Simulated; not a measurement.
Method: DFT PBE, scalar-relativistic, plane waves, PAW.

Settings: cutoff 420 eV, Γ-centred mesh 18×18×18 on the computed 5-atom cell, Gaussian smearing of 0.10 eV; no spin polarisation.

```
CELL_PARAMETERS angstrom
-1.42566 1.42566 5.68170
1.42566 -1.42566 5.68170
1.42566 1.42566 -5.68170
ATOMIC_POSITIONS crystal
Ti 0.66274 0.66274 0.00000
Ti 0.33726 0.33726 0.00000
H 0.18391 0.18391 0.00000
H 0.81609 0.81609 0.00000
Ag 0.00000 0.00000 0.00000
```

**Question.** Is this geometry at equilibrium? Which atom feels the largest force?

**Answer.** It isn't. Atom 3 (H) feels (0.00, 0.00, -0.76) eV/Å, 0.765 eV/Å in size, and symmetry-related atoms feel the same size.

**Question.** Give all forces and the stress.

**Answer.**
| atom | Fx | Fy | Fz |
| --- | --- | --- | --- |
| Ti1 | 0.000 | 0.000 | -0.711 |
| Ti2 | 0.000 | 0.000 | 0.711 |
| H3 | 0.000 | 0.000 | -0.765 |
| H4 | 0.000 | 0.000 | 0.765 |
| Ag5 | 0.000 | 0.000 | 0.000 |
Stress (GPa, compression positive):
```
18.90  0.00  0.00
 0.00 18.90  0.00
 0.00  0.00 54.25
```

Time and hardware: the PBE single point behind this (5 atoms in its input) needed 22 s of wall time on one thread (processor not recorded). The program was a development build.
